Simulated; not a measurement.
Nb₂AlB₂ in space group P-6m2 (No. 187; Nb on 2h, Al on 1a, B on 1b, B on 1f) at seven volumes, PBEsol (plane waves, PAW), shape and atoms relaxed at each. One row is withheld.

```json
[
 {"V (Å³/atom)": "11.387", "P (GPa)": "22.18"},
 {"V (Å³/atom)": "11.763", "P (GPa)": "13.61"},
 {"V (Å³/atom)": "12.138", "P (GPa)": "6.27"},
 {"V (Å³/atom)": "12.513", "P (GPa)": "0.00"},
 {"V (Å³/atom)": "12.889", "P (GPa)": "-5.34"},
 {"V (Å³/atom)": "13.264", "P (GPa)": "?"},
 {"V (Å³/atom)": "13.640", "P (GPa)": "-13.54"}
]
```

**Question.** Fit the shown pressures and predict the withheld one.

**Answer.** Third-order Birch–Murnaghan: P = (3/2)B₀(x^(7/2) − x^(5/2))[1 + (3/4)(B′ − 4)(x − 1)] with x = (V₀/V)^(2/3). Least squares on the six rows gives V₀ = 12.514 Å³/atom, B₀ = 190.7 GPa, B′ = 4.44. At V = 13.264, x = 0.9619 and P = -9.76 GPa. The run itself gave -9.83 GPa.

The start of the workflow was typed in or built on a structure type; neither database checked (COD, Materials Project) lists it. Its standing as an ambient phase is unchecked. The PBEsol relaxation kept the symmetry of its start; its stability against distortions is not shown here. No spin polarisation was allowed.

Potentials: the earlier of the program's two PAW sets. The files were generated under PBE; for other functionals the program regenerates the frozen cores, and for LDA and PBEsol the local potential too.
